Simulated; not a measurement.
PN and its competing phases

Method: DFT PBE, scalar-relativistic, plane waves, PAW. Settings: cutoff 420 eV, Γ-centred meshes spaced at most about 0.3 Å⁻¹ (2π included), Gaussian smearing. No spin polarisation.

Formation energies are uncorrected and refer to the elements' standard structures at the same level (N₂ as a molecule). The references include black phosphorus.

Temperature and zero-point effects are left out. The reference form of P is held partly by dispersion forces, which this level lacks.

The competitors are the elements and 1 reference phase of this chemical system (from databases or known types: P3N5), relaxed at the same level; other known phases may be missing.

The candidate was reached from: a relaxed cell, shaken at random and relaxed again.

Space group P2_1/c (No. 14). a = 3.495 Å, b = 6.057 Å, c = 4.468 Å, α = 90.00°, β = 120.61°, γ = 90.00°
```json
{"atom": "P", "site": "4e", "symmetry": "1", "x": "0.8619", "y": "0.9370", "z": "0.6667"}
{"atom": "N", "site": "4e", "symmetry": "1", "x": "0.8814", "y": "0.8343", "z": "0.0375"}
```

**Question.** Is it stable, and against what?

**Answer.** Not stable. Its formation energy is 0.097 eV/atom. The lowest competing mixture at this composition is this:

```json
{"phase": "P", "space group": "-", "source": "element", "share of atoms": "0.2000", "ΔE_f (eV/atom)": "-0.0005"}
{"phase": "P3N5", "space group": "C2/c (No. 15)", "source": "Materials Project", "share of atoms": "0.8000", "ΔE_f (eV/atom)": "-0.258"}
```

The lowest database cell of P (-0.0005) lies slightly below the reference, hence the non-zero entry.

The mixture lies at -0.207 eV/atom, and the candidate lies 0.30 eV/atom above it. The candidate matches no cell in the subsets of the Crystallography Open Database and the Materials Project at hand. The margin is far too high for a likely synthesis. It holds P–P chains (shortest 2.28 Å).
